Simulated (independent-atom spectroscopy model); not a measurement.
## Data sheet for MoSe₂ from an independent-atom model

Density 6.9 g/cm³ (nominal value); formula mass 254 g/mol; mass fractions Mo 37.8 %, Se 62.2 %.

**Neutron scattering length density.** Calculated from tabulated bound coherent scattering lengths (real part) and cross sections, with absorption scaled as 1/v; nuclear scattering only.

Wavelength 1 Å.

```
Scattering length density                                : 3.71 × 10⁻⁶ Å⁻²
Critical q                                               : 0.0137 Å⁻¹
Absorption coefficient                                   : 0.236 cm⁻¹
Incoherent coefficient                                   : 0.0111 cm⁻¹
N × coherent cross section (no crystal structure)        : 0.354 cm⁻¹
1/e length, absorption and incoherent                    : 40.5 mm
X-ray scattering length density at Cu Kα (rₑNΣf₁, Henke) : 50.0 × 10⁻⁶ Å⁻²
```

**Ion backscattering.** Simulated ion backscattering from a thin film (Rutherford cross sections with L'Ecuyer screening, mean atomic weights, no energy loss or resonances); ideal resolution, and atoms about as light as the ion give no peak.

Conditions: 1 MeV ⁴He ions, scattering angle 170°.

| energy (keV) | assignment | relative intensity | kinematic factor | cross section (b/sr) |
| --- | --- | --- | --- | --- |
| 818 | Se | 100.0 | 0.8176 | 5.99 |
| 847 | Mo | 76.1 | 0.8473 | 9.11 |

**Ion backscattering.** Simulated ion backscattering from a thin film (Rutherford cross sections with L'Ecuyer screening, mean atomic weights, no energy loss or resonances); ideal resolution, and atoms about as light as the ion give no peak.

Conditions: 1.5 MeV ⁴He ions, scattering angle 165°.

| energy (keV) | assignment | relative intensity | kinematic factor | cross section (b/sr) |
| --- | --- | --- | --- | --- |
| 1229 | Se | 100.0 | 0.8192 | 2.72 |
| 1273 | Mo | 76.2 | 0.8486 | 4.15 |

**Ion backscattering.** Simulated ion backscattering from a thin film (Rutherford cross sections with L'Ecuyer screening, mean atomic weights, no energy loss or resonances); ideal resolution, and atoms about as light as the ion give no peak.

Conditions: 2 MeV ⁷Li ions, scattering angle 160°.

```csv
energy (keV),assignment,relative intensity,kinematic factor,cross section (b/sr)
1416,Se,100.0,0.7078,3.50
1505,Mo,76.5,0.7526,5.35
```

**Ion backscattering.** Simulated ion backscattering from a thin film (Rutherford cross sections with L'Ecuyer screening, mean atomic weights, no energy loss or resonances); ideal resolution, and atoms about as light as the ion give no peak.

Conditions: 1 MeV ⁴He ions, scattering angle 150°.

| energy (keV) | assignment | relative intensity | kinematic factor | cross section (b/sr) |
| --- | --- | --- | --- | --- |
| 828 | Se | 100.0 | 0.8275 | 6.78 |
| 856 | Mo | 76.1 | 0.8557 | 10.3 |
